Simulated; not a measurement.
Given:

BeSnN2:
```
BeSnN2
1.0
    1.51818     0.87652     4.78968
   -1.51818     0.87652     4.78968
    0.00000    -1.75304     4.78968
Be Sn N
1 1 2
Cartesian
  0.00000   0.00000   0.00000
  0.00000   0.00000   7.18452
  0.00000   0.00000  10.69234
  0.00000   0.00000   3.67670
```

This is the r²SCAN+D4-relaxed structure.

**Question.** All from the unnamed program at the r²SCAN+D4 level (PAW), unless another level is named. Give the Bader charges.

**Answer.** Be +1.75, Sn +2.17, N -1.96 e.

Space group R-3m. The start of the workflow was typed in or built on a structure type; neither database checked (COD, Materials Project) lists it. Whether it is the stable phase at ambient conditions was not checked. Symmetry was held in the r²SCAN+D4 relaxation; its stability against distortions is not shown here. Scalar-relativistic: spin–orbit coupling is off unless named, which matters more the heavier the elements.

Potentials: the earlier of the program's two PAW sets. The files were generated under PBE; for other functionals the program regenerates the frozen cores, and for LDA and PBEsol the local potential too.
